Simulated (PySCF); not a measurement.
Data sheet of H3AlO3 (SMILES [OH][Al]([OH])[OH])

**Molecular properties.** Highest occupied level: -7.41 eV (PBE/def2-TZVPD, PySCF) [1]. Highest occupied level: -7.76 eV (r2SCAN/def2-TZVPD, PySCF) [2]. Highest occupied level: -11.66 eV (ωB97X/def2-TZVPD, PySCF) [1]. Orbital gap: 5.72 eV (PBE/def2-TZVPD, PySCF) [1]. Orbital gap: 6.63 eV (r2SCAN/def2-TZVPD, PySCF) [2]. Orbital gap: 12.42 eV (ωB97X/def2-TZVPD, PySCF) [1].

[1] gas phase, geometry B3LYP-D3(BJ)/def2-SVP. [2] gas phase, geometry r2SCAN-D4/def2-SVP.

Read each number with its level of theory.
